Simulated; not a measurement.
MgO in space group P6_3/mmc (No. 194; Mg on 2c, O on 2d) at seven volumes, r²SCAN (plane waves, PAW), shape and atoms relaxed at each. One row is withheld.

```json
[
 {"V (Å³/atom)": "10.034", "P (GPa)": "15.61", "gap on the k-mesh (eV)": "4.61"},
 {"V (Å³/atom)": "10.365", "P (GPa)": "9.59", "gap on the k-mesh (eV)": "4.42"},
 {"V (Å³/atom)": "10.695", "P (GPa)": "4.42", "gap on the k-mesh (eV)": "4.25"},
 {"V (Å³/atom)": "11.026", "P (GPa)": "-0.01", "gap on the k-mesh (eV)": "4.09"},
 {"V (Å³/atom)": "11.357", "P (GPa)": "?", "gap on the k-mesh (eV)": "?"},
 {"V (Å³/atom)": "11.688", "P (GPa)": "-7.10", "gap on the k-mesh (eV)": "3.79"},
 {"V (Å³/atom)": "12.019", "P (GPa)": "-9.92", "gap on the k-mesh (eV)": "3.65"}
]
```

**Question.** Fit the shown pressures and predict the withheld one.

**Answer.** Third-order Birch–Murnaghan: P = (3/2)B₀(x^(7/2) − x^(5/2))[1 + (3/4)(B′ − 4)(x − 1)] with x = (V₀/V)^(2/3). Least squares on the six rows gives V₀ = 11.025 Å³/atom, B₀ = 136.9 GPa, B′ = 4.06. At V = 11.357, x = 0.9804 and P = -3.82 GPa. The run itself gave -3.82 GPa.

**Question.** Do the same for the gap.

**Answer.** A parabola in y = ln(V/V₀) gives E_g = 4.09 + (-5.3)y + (3)y² eV; at y = 0.0297 that is 3.93 eV. The run gave 3.93 eV.

The workflow started from a Materials Project entry (that database holds measured and hypothetical structures alike); the Crystallography Open Database copy checked does not list it. It is not the phase usual at ambient conditions (space group No. 225). Symmetry was held in the r²SCAN relaxation; whether a distortion lowers the energy is not shown.

Potentials: the earlier of the program's two PAW sets. The files were generated under PBE; for other functionals the program regenerates the frozen cores, and for LDA and PBEsol the local potential too.
